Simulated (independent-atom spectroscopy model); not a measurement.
# PtPb: neutron scattering length density

Material: PtPb, density 15.655 g/cm³ (from a cell in the Crystallography Open Database). Calculated from tabulated bound coherent scattering lengths (real part) and cross sections, with absorption scaled as 1/v; nuclear scattering only.

Input settings:

```yaml
task: "neutron"
elements: ["Pt", "Pb"]
counts: [1, 1]
density: 15.655   # g/cm^3
wavelength: 4.75   # A
hydrogen: "none present"
```

Wavelength 4.75 Å.

```
Scattering length density                                : 4.45 × 10⁻⁶ Å⁻²
Critical q                                               : 0.0150 Å⁻¹
Absorption coefficient                                   : 0.648 cm⁻¹
Incoherent coefficient                                   : 0.00312 cm⁻¹
N × coherent cross section (no crystal structure)        : 0.532 cm⁻¹
1/e length, absorption and incoherent                    : 15.4 mm
X-ray scattering length density at Cu Kα (rₑNΣf₁, Henke) : 100 × 10⁻⁶ Å⁻²
```
